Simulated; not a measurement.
LiNbO₃:
```
CELL_PARAMETERS angstrom
      2.59127     1.49607     4.54937
     -2.59127     1.49607     4.54937
      0.00000    -2.99214     4.54937
ATOMIC_POSITIONS crystal
  Li 0.75000 0.75000 0.75000
  Li 0.25000 0.25000 0.25000
  Nb 0.00000 0.00000 0.00000
  Nb 0.50000 0.50000 0.50000
  O  0.62958 0.87042 0.25000
  O  0.37042 0.12958 0.75000
  O  0.25000 0.62958 0.87042
  O  0.75000 0.37042 0.12958
  O  0.87042 0.25000 0.62958
  O  0.12958 0.75000 0.37042
```

Relaxed with PBEsol. Special points in fractions of this cell's reciprocal vectors: Γ (0.000, 0.000, 0.000); T (0.500, 0.500, 0.500); H2 (0.761, 0.239, 0.500); H0 (0.500, -0.239, 0.239); L (0.500, 0.000, 0.000); S0 (0.369, -0.369, 0.000); S2 (0.631, 0.000, 0.369); F (0.500, 0.000, 0.500).

Problem. List the band energies nearest the valence-band maximum at these points for DFT-PBEsol with PAW potentials.

Solution. In eV from the valence-band maximum; about four levels below and three above (degenerate sets whole), none deeper than 8.9 eV; points with the same levels are listed once.

```csv
k,below,above
Γ,-0.28 -0.28 -0.22 -0.22 -0.05,2.60 2.60 2.77
T,-0.32 -0.32 -0.32 -0.32,4.23 4.23 4.54 4.54 4.54 4.54
H2,-0.78 -0.78 -0.36 -0.36,3.54 3.54 4.25 4.25
L,-0.29 -0.29 -0.24 -0.24,4.20 4.20 4.25 4.25
S0,-0.94 -0.59 -0.42 -0.19,3.14 3.77 4.22
F,-0.93 -0.43 -0.29 -0.29,2.55 3.68 4.04
```

Space group R-3c. The workflow started from a Materials Project entry (that database holds measured and hypothetical structures alike); the Crystallography Open Database files this formula in space group No. 167, but the cells were not matched. It is not the phase usual at ambient conditions (space group No. 161). The PBEsol relaxation kept the symmetry of its start; its stability against distortions is not shown here. The run is not spin-polarised. Scalar-relativistic: spin–orbit coupling is off unless named, which matters more the heavier the elements.

Potentials: the earlier of the program's two PAW sets. The files were generated under PBE; for other functionals the program regenerates the frozen cores, and for LDA and PBEsol the local potential too.
